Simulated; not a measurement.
Input file for the program:

Input:
```yaml
crystal:
  lattice:
    - [4.0750456582, 0.0, 0.0]
    - [0.0, 4.0750456582, 0.0]
    - [0.0, 0.0, 4.0750456582]
  atoms:
    - { symbol: Sc, position: [0.0, 0.0, 0.0] }
    - { symbol: Ga, position: [0.0, 0.5, 0.5] }
    - { symbol: Ga, position: [0.5, 0.0, 0.5] }
    - { symbol: Ga, position: [0.5, 0.5, 0.0] }
kpoints:
  mp_grid: { grid: [10, 10, 10] }
  band_path:
    path:
      - [[0.0, 0.0, 0.0], [0.0, 0.5, 0.0], [0.5, 0.5, 0.0], [0.0, 0.0, 0.0], [0.5, 0.5, 0.5], [0.0, 0.5, 0.0]]  # Γ-X-M-Γ-R-X
      - [[0.5, 0.5, 0.5], [0.5, 0.5, 0.0]]  # R-M
    npoints: 18
hamiltonian:
  xc: r2scan
  pseudopotentials: { kind: paw }
scf:
  n_extra_bands: 8
  convergence: { dr2_threshold: 0.0000000001 }
  occupations: { method: gaussian, width: 0.1 }
checkpoint: { write: metal.run }
output:
  forces: true
  stress: true
  eigenvalues: true
  cutoff_correction: 700 eV
  dos:
    e_range: [-15.0, 12.0]
    de: 0.05
    nscf_kmesh: { grid: [15, 15, 15] }
    projected: { site_lists: { cell: [Ga, Sc] } }
```

Output (shortened):

```
Pseudopotential: Sc, paw, valence charge 11
Pseudopotential: Ga, paw, valence charge 13
Functional definition: r2SCAN
Crystal: 4 atoms, lattice volume = 67.670 Å³
Basis set: ecut = 500 eV, 1743 PW (Γ), exchange–correlation on 120×120×120 points (64 copies of the dense FFT grid, shifted against one another)
Bands: 33, of which v1, the nominal top of the filled ones, is band 25 counted from 1 (24 counted from 0)
Symmetry: 48 space group operations
Space group: Pm-3m (ITA 221), of the structure as read, at distance tolerance 4.1e-5 Å
k-points: 56 of 1000
SCF iter   1: F=—  HF=-13513.433530 eV  |F-HF|=—  |Δ(HF+E_count)|=         —  Δρ=1.26e-2  dr2=8.98e-2  dr2_τ=9.22e-3  ethr=1.77e-3  ⟨swp⟩=5.4  Hψ=6968  notcnv=0  defer=3
preconditioner: auto → Kerker (q_TF=auto, 2.594 Å⁻¹)
SCF iter   2: F=—  HF=-13513.478146 eV  |F-HF|=—  |Δ(HF+E_count)|=   4.46e-2  Δρ=3.82e-3  dr2=9.44e-3  dr2_τ=5.71e-4  ethr=1.80e-4  ⟨swp⟩=2.0  Hψ=3962  notcnv=0  defer=118
SCF iter   3: F=—  HF=-13513.476704 eV  |F-HF|=—  |Δ(HF+E_count)|=   1.44e-3  Δρ=2.78e-3  dr2=4.44e-3  dr2_τ=8.32e-5  ethr=1.89e-5  ⟨swp⟩=2.3  Hψ=2898  notcnv=0  defer=118
SCF iter   4: F=—  HF=-13513.476458 eV  |F-HF|=—  |Δ(HF+E_count)|=   2.46e-4  Δρ=7.52e-4  dr2=7.39e-4  dr2_τ=1.68e-5  ethr=8.88e-6  ⟨swp⟩=2.2  Hψ=2273  notcnv=0  defer=118
SCF iter   5: F=—  HF=-13513.476603 eV  |F-HF|=—  |Δ(HF+E_count)|=   1.45e-4  Δρ=3.53e-4  dr2=1.44e-4  dr2_τ=6.09e-7  ethr=1.48e-6  ⟨swp⟩=3.0  Hψ=2905  notcnv=0  defer=118
SCF iter   6: F=—  HF=-13513.476636 eV  |F-HF|=—  |Δ(HF+E_count)|=   3.30e-5  Δρ=5.77e-5  dr2=1.93e-6  dr2_τ=4.20e-8  ethr=2.88e-7  ⟨swp⟩=2.0  Hψ=2074  notcnv=0  defer=118
SCF iter   7: F=—  HF=-13513.476643 eV  |F-HF|=—  |Δ(HF+E_count)|=   6.32e-6  Δρ=2.13e-5  dr2=4.65e-7  dr2_τ=1.38e-8  ethr=3.86e-9  ⟨swp⟩=2.0  Hψ=2912  notcnv=0  defer=118
SCF iter   8: F=—  HF=-13513.476643 eV  |F-HF|=—  |Δ(HF+E_count)|=   2.43e-7  Δρ=5.90e-6  dr2=1.67e-8  dr2_τ=1.06e-9  ethr=9.31e-10  ⟨swp⟩=2.6  Hψ=2901  notcnv=0  defer=118
SCF iter  10: F=-13513.476643 eV  HF=-13513.476643 eV  |F-HF|=3.27e-11  |Δ(HF+E_count)|=  3.55e-10  Δρ=2.92e-7  dr2=5.60e-11  dr2_τ=7.25e-13  ethr=1.00e-12  ⟨swp⟩=7.0  Hψ=8282  notcnv=0
SCF 1 converged in 10 iterations: F = -13513.476643 eV  dr2 = 5.60e-11
NSCF: frozen V_eff on 110 k-points
NSCF: frozen V_eff on 120 k-points
SCF converged after 10 iterations
Free energy (F): -13513.476643 eV
Harris-Foulkes:  -13513.476643 eV  (|F-HF|=3.27e-11)
Internal energy: -13513.469776 eV  (E = F + TS)
E sigma→0 (E₀):  -13513.473210 eV
Entropy (-TS):   -0.006866 eV (-1.717 meV/atom)
Estimated correction to a cutoff of 700 eV: -0.005799 eV
Fermi energy:    12.143928 eV
--- Per-component energies (eV) ---
  E_band       = -191.181727
  E_kinetic    = 610.748845
  E_local      = -5820.554232  (includes V_loc(G=0)·N_el)
  E_nonlocal   = 1356.354664
  E_hartree    = 2676.567432
  E_xc         = -290.960986
  E_vxc        = -326.113778  (∫ρ·V_xc dr)
  E_paw        = -6968.619913  (= ΣΔE_a)
  E_vpaw       = -1384.226098  (= ΣTr[D̂ρ^β])
  E_aug_tail   = -0.000120  (compensation charges beyond the density's cutoff)
  E_vtau       = 19.474321  (kinetic-family band-sum trace: ∫τ·v_τ [+ j·A + Jᵃ·Aᵃ] dr)
  E_ewald      = -5074.807765
  E_core_change = -2.197701  (= ΣΔE_core)
  E_smearing   = -0.006866  (= −TS)
  E_closure    = 0.000000  (closes the sum)
  Σ components = -13513.476643   (vs F -13513.476643, Δ=0.00e0)
  [band-id]    e_kinetic+e_local+e_nonlocal+2·e_hartree+e_vxc+e_vpaw+e_augmentation_tail+e_vtau = -191.181535   (vs E_band -191.181727, Δ=1.92e-4)
--- Forces (eV/Å), atoms counted from 1 ---
  atom   1  Sc     0.00000000     0.00000000     0.00000000
  atom   2  Ga     0.00000000     0.00000000     0.00000000
  atom   3  Ga     0.00000000     0.00000000     0.00000000
  atom   4  Ga     0.00000000     0.00000000     0.00000000
  max |Σ_I F_I| component: 0.0 eV/Å
--- Stress (GPa, compression-positive) ---
       -0.002057       0.000000       0.000000
        0.000000      -0.002057       0.000000
        0.000000       0.000000      -0.002057
  P = ⅓ Tr σ = -0.0021 GPa (-0.021 kbar)
--- Band table (eV; the first three rows and the last of 56) ---
  k-point 0: bands = ["-39.3856", "-17.0823", "-17.0823", "-17.0823", "-3.6373", "-3.6206", "-3.6206", "-3.6206", "-3.4838", "-3.4838", "-3.3245", "-3.3245", "-3.3245", "-3.2595", "-3.2595", "-3.1366", "-3.1258", "-3.1258", "-3.1258", "0.4131", "8.8212", …
  k-point 1: bands = ["-39.3854", "-17.0858", "-17.0822", "-17.0822", "-3.6282", "-3.6178", "-3.6104", "-3.6104", "-3.4804", "-3.4750", "-3.3271", "-3.3237", "-3.3237", "-3.2657", "-3.2594", "-3.1424", "-3.1389", "-3.1389", "-3.1257", "0.5120", "7.8754", …
  k-point 2: bands = ["-39.3851", "-17.0949", "-17.0819", "-17.0819", "-3.6102", "-3.6027", "-3.5804", "-3.5804", "-3.4713", "-3.4503", "-3.3342", "-3.3221", "-3.3221", "-3.2840", "-3.2591", "-3.1760", "-3.1760", "-3.1592", "-3.1257", "0.8066", "6.5390", …
  k-point 55: bands = ["-39.3816", "-17.1070", "-17.1070", "-17.1070", "-3.5408", "-3.5408", "-3.5408", "-3.5259", "-3.4472", "-3.4472", "-3.4472", "-3.3247", "-3.3247", "-3.3247", "-3.2777", "-3.2777", "-3.1462", "-3.1462", "-3.1462", "6.1346", "6.1346", …
```

Cost: around 50 core-seconds (rough) on shared cores.

The workflow started from an entry of the Crystallography Open Database (COD). Whether it is the stable phase at ambient conditions was not checked. The cell was relaxed with r²SCAN under the symmetry of its start; its stability against distortions is not shown here. The run is not spin-polarised. Spin–orbit coupling is left out wherever it is not named.

Potentials: the later of the program's two PAW sets.

The program is a plane-wave DFT code.
